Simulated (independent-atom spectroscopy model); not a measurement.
Angle-resolved photoemission from 7.1 nm TaN on SiO₂

Model calculation of the angle-resolved photoelectron peak ratio of a uniform film on a substrate, with effective attenuation lengths from TPP-2M inelastic mean free paths (nominal band gaps) corrected for elastic scattering by the single-scattering albedo, Dirac-Hartree-Slater cross sections, magic-angle geometry in the dipole approximation. Angles are from the surface normal. Film TaN (12.97 g/cm³) on SiO₂ (2.2 g/cm³), photon energy 5414.7 eV, peaks Ta 3d5/2 (film) and Si 1s (substrate).

Attenuation lengths: 3.61 nm for the film peak in the film, 3.52 nm for the substrate peak in the film and 8.08 nm in the substrate.

The ratio is R = R∞·[1 − exp(−d/(L_f cos θ))]/exp(−d/(L_s cos θ)), with L_f and L_s the first two lengths and R∞ = 2.809 the ratio of the bulk signals, which holds the third.

| emission angle (°) | film/substrate ratio |
| --- | --- |
| 0 | 18.2 |
| 10 | 18.9 |
| 20 | 21.1 |
| 30 | 25.9 |
| 40 | 36.2 |
| 45 | 45.8 |
| 50 | 61.9 |
| 55 | 91.8 |
